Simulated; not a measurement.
AlAs:
```
AlAs
1.0
    0.00000     2.83894     2.83894
    2.83894     0.00000     2.83894
    2.83894     2.83894     0.00000
As Al
1 1
Direct
  0.75000   0.75000   0.75000
  0.00000   0.00000   0.00000
```

Tensor components refer to the Cartesian frame of this cell.

Q: Give the high-frequency dielectric tensor and the Born effective charge tensors of the independent atoms from DFPT, r²SCAN (plane waves, PAW).

A: 
ε∞:
```
8.21  0.00  0.00
0.00  8.21  0.00
0.00  0.00  8.21
```
Z* of atom 1 (As), rows: field, columns: displacement, in e:
```
-2.17   0.00   0.00
 0.00  -2.17   0.00
 0.00   0.00  -2.17
```
Z* of atom 2 (Al), rows: field, columns: displacement, in e:
```
2.17  0.00  0.00
0.00  2.17  0.00
0.00  0.00  2.17
```

Static charges for comparison (Bader): As1 -2.08, Al2 +2.08 e. Born charges measure polarisation by displacement and can exceed these by far.

Space group F-43m (zinc blende). The cell was relaxed with r²SCAN under the symmetry of its start; phonons on a q-mesh show no instability. Spin–orbit coupling is left out wherever it is not named.

Potentials: the later of the program's two PAW sets.
